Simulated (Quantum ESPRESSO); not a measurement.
```cif
data_Si4
_chemical_formula_sum 'Si4'
_space_group_name_H-M_alt 'P63/mmc'
_space_group_IT_number 194
_space_group_name_Hall '-P 6c 2c'
_cell_length_a 3.83132
_cell_length_b 3.83132
_cell_length_c 6.33262
_cell_angle_alpha 90.000
_cell_angle_beta 90.000
_cell_angle_gamma 120.000
loop_
_atom_site_label
_atom_site_type_symbol
_atom_site_symmetry_multiplicity
_atom_site_Wyckoff_symbol
_atom_site_fract_x
_atom_site_fract_y
_atom_site_fract_z
_atom_site_occupancy
Si1 Si 4 f 0.33333 0.66667 0.06301 1
```

The geometry is that of Materials Project entry mp-165, symmetrised and not relaxed again.

### Question
What does PBE (Quantum ESPRESSO, PseudoDojo norm-conserving, 36 Ry, without SOC) give for the electronic structure near the Fermi level?

### Answer
The PBE gap is indirect, 0.42 eV, from Γ to M; the smallest direct gap is 1.02 eV. 

This is not the ordinary phase of the substance; no match was found in the copy of COD used, and its stability was not checked.
